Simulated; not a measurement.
Zr$_{2}$TlC in space group P6_3/mmc (No. 194; Zr on 4f, Tl on 2c, C on 2a) at seven volumes, the unnamed program at the PBEsol level (PAW), shape and atoms relaxed at each. One row is withheld.

```tsv
V (Å³/atom)	P (GPa)
16.440	15.09
16.982	9.18
17.524	?
18.066	0.00
18.608	-3.49
19.150	-6.39
19.692	-8.80
```

### Question
Fit the shown pressures and predict the withheld one.

### Answer
P = (3/2)B₀(x^(7/2) − x^(5/2))[1 + (3/4)(B′ − 4)(x − 1)] with x = (V₀/V)^(2/3). Least squares on the six rows gives V₀ = 18.067 Å³/atom, B₀ = 127 GPa, B′ = 4.96. At V = 17.524, x = 1.0206 and P = 4.18 GPa. The run itself gave 4.19 GPa.

The first step of the workflow began from a Materials Project structure, measured or hypothetical; the Crystallography Open Database copy checked does not list it. Its standing as an ambient phase is unchecked. Symmetry was held in the PBEsol relaxation; of distortions, only those at the zone centre were tested. No spin polarisation was allowed. Scalar-relativistic: spin–orbit coupling is off unless named, which matters more the heavier the elements.

Potentials: the earlier of the program's two PAW sets. The files were generated under PBE; for other functionals the program regenerates the frozen cores, and for LDA and PBEsol the local potential too.
